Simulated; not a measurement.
Mo2N:
```
Mo2N
1.0
   -2.12693     2.12693     4.01256
    2.12693    -2.12693     4.01256
    2.12693     2.12693    -4.01256
Mo N
4 2
Direct
  0.98910   0.48910   0.50000
  0.23910   0.23910   0.00000
  0.76090   0.76090   0.00000
  0.51090   0.01090   0.50000
  0.25000   0.75000   0.50000
  0.50000   0.50000   0.00000
```

Relaxed with PBE. Special points in fractions of this cell's reciprocal vectors: Γ (0.000, 0.000, 0.000); X (0.000, 0.000, 0.500); P (0.250, 0.250, 0.250); N (0.000, 0.500, 0.000); M (0.500, 0.500, -0.500); S (0.320, 0.680, -0.320); S0 (-0.320, 0.320, 0.320); R (-0.140, 0.140, 0.500); G (0.500, 0.500, -0.140).

**Question.** List the band energies nearest the Fermi level at these points for PBE with spin–orbit coupling in a plane-wave PAW code.

**Answer.** In eV from the Fermi level; about four levels below and three above (degenerate sets whole), none deeper than 8.9 eV; points with the same levels are listed once.

| k | below | above |
|---|---|---|
| Γ | -0.55 -0.55 -0.35 -0.35 | 0.30 0.30 1.68 1.68 |
| X | -1.68 -1.68 -1.68 -1.68 | 0.05 0.05 0.05 0.05 |
| P | -1.31 -1.31 -1.31 -1.31 | 0.67 0.67 0.71 0.71 |
| N | -0.35 -0.35 -0.12 -0.12 | 0.26 0.26 1.07 1.07 |
| M | -0.06 -0.06 -0.06 -0.06 | 0.10 0.10 0.10 0.10 |
| S | -0.33 -0.33 -0.20 -0.20 | 0.87 0.87 1.15 1.15 |
| R | -1.75 -1.75 -1.72 -1.72 | 0.42 0.42 0.43 0.43 |

Space group I4_1/amd (anti-anatase). The first step of the workflow began from a Materials Project structure, measured or hypothetical; the Crystallography Open Database files this formula in space group No. 141, but the cells were not matched. Its standing as an ambient phase is unchecked. The cell was relaxed with PBE under the symmetry of its start. At this level the phase is dynamically unstable (imaginary phonons). No spin polarisation was allowed.

Potentials: the later of the program's two PAW sets.
